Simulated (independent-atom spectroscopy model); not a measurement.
SnO: X-ray fluorescence

Material: SnO, density 5.626 g/cm³ (from a cell in the Crystallography Open Database). Simulated primary fluorescence of a thick homogeneous sample (Sherman equation, xraylib cascade cross sections); no secondary enhancement or detector response. Only a fixed set of main lines is modelled (Kα, Kβ; from Sc Lℓ, Lη, Lα, Lβ1-4,6,15, Lγ1-3; from Gd Mα and Mβ, which are rough), and Siegbahn partners within 80 eV are merged at their weighted mean. Lines under 1 keV or 0.3 % are left out.

Conditions: 15 keV photons, incidence 90°, take-off 30° from the surface.

| energy (keV) | assignment | relative intensity | depth (μm) |
| --- | --- | --- | --- |
| 3.045 | Sn Lℓ | 2.8 | 1.6 |
| 3.272 | Sn Lη | 1.2 | 1.9 |
| 3.443 | Sn Lα1,2 | 100.0 | 2.1 |
| 3.663 | Sn Lβ1 | 55.6 | 2.5 |
| 3.734 | Sn Lβ3,4 | 42.9 | 2.6 |
| 3.792 | Sn Lβ6 | 0.95 | 2.7 |
| 3.905 | Sn Lβ2,15 | 16.0 | 2.9 |
| 4.132 | Sn Lγ1 | 3.1 | 1.1 |
| 4.376 | Sn Lγ2,3 | 3.2 | 0.96 |

The depth is the 1/e sampling depth of each line in this geometry.

No peak is listed for O: its lines are not excited, lie outside the range or fall under the cut.
